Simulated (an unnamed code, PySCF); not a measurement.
## GeI2 (SMILES [I][Ge][I]): values from several kinds of calculation

```json
[
 {"quantity": "dipole moment", "value": "1.60 D", "level": "M06-2X/def2-TZVPD, PySCF", "conditions": "[1]"},
 {"quantity": "dipole moment", "value": "1.27 D", "level": "PBE/def2-TZVPD, PySCF", "conditions": "[1]"},
 {"quantity": "dipole moment", "value": "1.37 D", "level": "r2SCAN/def2-TZVPD, PySCF", "conditions": "[2]"},
 {"quantity": "highest occupied level", "value": "-8.25 eV", "level": "M06-2X/def2-TZVPD, PySCF", "conditions": "[1]"},
 {"quantity": "highest occupied level", "value": "-6.33 eV", "level": "PBE/def2-TZVPD, PySCF", "conditions": "[1]"},
 {"quantity": "highest occupied level", "value": "-6.61 eV", "level": "r2SCAN/def2-TZVPD, PySCF", "conditions": "[2]"},
 {"quantity": "mean static polarisability", "value": "109 bohr³", "level": "M06-2X/def2-TZVPD, PySCF", "conditions": "[1]"},
 {"quantity": "mean static polarisability", "value": "116 bohr³", "level": "PBE/def2-TZVPD, PySCF", "conditions": "[1]"},
 {"quantity": "mean static polarisability", "value": "113 bohr³", "level": "r2SCAN/def2-TZVPD, PySCF", "conditions": "[2]"},
 {"quantity": "orbital gap", "value": "5.70 eV", "level": "M06-2X/def2-TZVPD, PySCF", "conditions": "[1]"},
 {"quantity": "orbital gap", "value": "2.33 eV", "level": "PBE/def2-TZVPD, PySCF", "conditions": "[1]"},
 {"quantity": "orbital gap", "value": "2.55 eV", "level": "r2SCAN/def2-TZVPD, PySCF", "conditions": "[2]"},
 {"quantity": "atomisation energy", "value": "143.0 kcal/mol", "level": "CCSD(T)/CBS(def2-TZVPP,def2-QZVPP) + [CCSDT(Q) - CCSD(T)]/def2-TZVPP, the unnamed code", "conditions": "[3]"}
]
```

[1] gas phase, geometry r2SCAN-D4/def2-SVP. [2] gas phase, geometry B3LYP-D3(BJ)/def2-SVP. [3] electronic, to ground-state atoms. No spin-orbit coupling.

Levels differ between rows, so values are not all on one footing.

The unnamed code is a quantum-chemistry and plane-wave program.
